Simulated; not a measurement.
Relaxed-ion elastic tensor of WN (rock salt, space group No. 225) in GPa (Voigt order), plane-wave PAW r²SCAN; density 16.16 g/cm³, 10.16 Å³ per atom.

```
  629    249    249    0.0    0.0    0.0
  249    629    249    0.0    0.0    0.0
  249    249    629    0.0    0.0    0.0
  0.0    0.0    0.0  -95.4    0.0    0.0
  0.0    0.0    0.0    0.0  -95.4    0.0
  0.0    0.0    0.0    0.0    0.0  -95.4
```

Q: Is the crystal mechanically stable?

A: No: the smallest eigenvalue of C is -95.4 GPa.

Space group Fm-3m (rock salt). A made-up cell: these elements were put on the sites of a structure type; the Crystallography Open Database files this formula in space group No. 225, but the cells were not matched. Its standing as an ambient phase is unchecked. Symmetry was held in the r²SCAN relaxation. At this level the phase is mechanically unstable. No spin polarisation was allowed. Its formation energy is positive at this level, and with a negative shear constant the cell is not metastable either. As this level gives no gap, shear constants depend on the k-mesh and smearing (Fermi–Dirac, 0.1 eV here). On the denser mesh and wider smearing of the elastic run this cell carries a stress of 0.3 GPa. Scalar-relativistic: spin–orbit coupling is off unless named, which matters more the heavier the elements.

Potentials: the later of the program's two PAW sets.
